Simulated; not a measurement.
An input:

Input:
```yaml
crystal:
  lattice:
    - [0.0, 3.6583976074, 3.6583976074]
    - [3.6583976074, 0.0, 3.6583976074]
    - [3.6583976074, 3.6583976074, 0.0]
  atoms:
    - { symbol: W, position: [0.25, 0.25, 0.25] }
    - { symbol: W, position: [0.0, 0.0, 0.0] }
    - { symbol: W, position: [0.625, 0.125, 0.625] }
    - { symbol: W, position: [0.625, 0.625, 0.625] }
    - { symbol: W, position: [0.125, 0.625, 0.625] }
    - { symbol: W, position: [0.625, 0.625, 0.125] }
kpoints:
  mp_grid: { grid: [10, 10, 10] }
basis: { xc_grid: 2 }
hamiltonian:
  xc: pbesol
  pseudopotentials: { kind: paw }
scf:
  occupations: { method: gaussian, width: 0.1 }
relax:
  f_tol: 0.002
  max_steps: 60
  cell: { stress_tol: 0.015 }
output: { eigenvalues: true }
```

Q: How many symmetry operations and irreducible k-points will the run report?

A: 48 operations, 47 of 1000 k-points.

Q: With a cutoff of 420 eV, how many plane waves at Γ?

A: 1917.

It took very roughly 23 core-seconds on shared server cores.

Space group Fd-3m. The start of the workflow was typed in or built on a structure type; neither database checked (COD, Materials Project) lists it. It is not the phase usual at ambient conditions (space group No. 229). The PBEsol relaxation kept the symmetry of its start; its stability against distortions is not shown here. The run is not spin-polarised. Scalar-relativistic: spin–orbit coupling is off unless named, which matters more the heavier the elements.

Potentials: the later of the program's two PAW sets.

The program is a plane-wave DFT code.
